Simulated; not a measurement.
This input for ThPdSi in the BaPtSb-type structure was spoiled on purpose:

```yaml
crystal:
  lattice:
    - [4.303964860241, 0.0, 0.0]
    - [-2.151982430121, 3.727342905964, 0.0]
    - [0.0, 0.0, 3.7294890277]
  atoms:
    - { symbol: Th, position: [0.0, 0.0, 0.0] }
    - { symbol: Pd, position: [0.6666666666667, 0.3333333333333, 0.5] }
    - { symbol: Si, position: [0.3333333333333, 0.6666666666667, 0.5] }
basis:
  ecutwfc: "400 K"
  ecutrho_ratio: 4
kpoints:
  mp_grid: { grid: [8, 8, 8] }
hamiltonian:
  xc: lda
scf:
  occupations: { method: gaussian, width: 0.05 }
  max_iter: 75
output:
  forces: true
  stress: true
```

Launched as:
```sh
dft run input.yaml --threads 4 --pin off --max-ram 4096MiB --backend cpu --events-out ev --progress --plain --runs-dir out
```

What is wrong with it?

A cutoff in the wrong unit. Against the sound input: basis.ecutwfc: 420 → "400 K" (the cap on iterations is only a precaution).

What the program printed:

```
Error: inconsistent input (basis.ecutwfc, kpoints): the smallest per-k basis holds n_pw = 0 plane waves (k-point 1, counted from 0 among those solved) but the deck needs at least 18 band(s) per channel, and no run solves more bands than the smallest per-k basis has plane waves; raise basis.ecutwfc until the smallest per-k basis, which caps the automatic band count, holds at least 18 plane waves
```

The input was refused before any iteration. Run time: 0.21 s on 4 threads of Arm Neoverse N1 (shared host), peak memory 0.1 GiB. The run before the change (LDA, 420 eV, 8×8×8 mesh) gave:

| run | P (GPa) | gap on the mesh (eV) | cell moment (μB) | largest force component (eV/Å) |
| --- | --- | --- | --- | --- |
| sound | 0.1 | metal | – | 0.000 |

The structure was built from a prototype; whether the compound forms in it isn't claimed.
